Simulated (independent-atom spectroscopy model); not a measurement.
Computed as the mass-weighted sum of elemental attenuation coefficients from the Elam tables. Densities come from database cells, mostly DFT-relaxed, and some compounds are hypothetical. Photon energy 10 keV.

**Question.** Which material comes closest to a target of 0.013 for narrow-beam half-value layer (mm)?
A. MnSb₂S₄ (4.113 g/cm³)
B. Na₅Ni₈O₁₆ (4.591 g/cm³)
C. Dy₂Al₉Pd₃ (6.089 g/cm³)
D. Y₃Sb₄Au₃ (9.199 g/cm³)
E. TbB₂C₂ (6.602 g/cm³)
F. GdB₄Os (10.39 g/cm³)

**Answer.** B. The values are GdB₄Os 0.00419; TbB₂C₂ 0.00479; Y₃Sb₄Au₃ 0.00637; Dy₂Al₉Pd₃ 0.00742; Na₅Ni₈O₁₆ 0.0125; MnSb₂S₄ 0.0143.
